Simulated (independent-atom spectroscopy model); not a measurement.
**X-ray reflectivity of VO₂ / Si**

Model calculation of the specular X-ray reflectivity by Parratt recursion with Névot-Croce roughness and Henke factors; no beam divergence or background; θ is the grazing angle of incidence, not 2θ. Photon energy 8047.8 eV; layers from the top.

```tsv
layer	density (g/cm³)	thickness (nm)	roughness of its top (nm)
VO₂	4.31	2.07	0.69
Si	2.33	substrate	0.14
```

```
θ (°)  log₁₀ R
  0.1    -0.02
 0.15    -0.03
  0.2    -0.06
 0.25    -0.78
  0.3    -1.25
 0.35    -1.55
  0.4    -1.78
 0.45    -1.96
  0.5    -2.12
 0.55    -2.26
  0.6    -2.39
 0.65    -2.51
  0.7    -2.63
 0.75    -2.74
  0.8    -2.85
 0.85    -2.95
  0.9    -3.06
 0.95    -3.16
    1    -3.27
 1.05    -3.38
  1.1    -3.48
 1.15    -3.59
  1.2    -3.70
 1.25    -3.81
  1.3    -3.93
 1.35    -4.05
  1.4    -4.17
 1.45    -4.29
  1.5    -4.42
 1.55    -4.56
  1.6    -4.69
 1.65    -4.83
  1.7    -4.97
 1.75    -5.11
  1.8    -5.25
 1.85    -5.38
  1.9    -5.49
 1.95    -5.59
    2    -5.67
 2.05    -5.72
  2.1    -5.76
 2.15    -5.78
  2.2    -5.79
 2.25    -5.79
  2.3    -5.80
 2.35    -5.81
  2.4    -5.81
 2.45    -5.83
  2.5    -5.84
 2.55    -5.86
```

The reflectivity stays below one half from 0.25° on. Away from its ends the grid shows no minima deeper than 0.02 in log₁₀ R, and log₁₀ R is -5.9 at 2.55°.
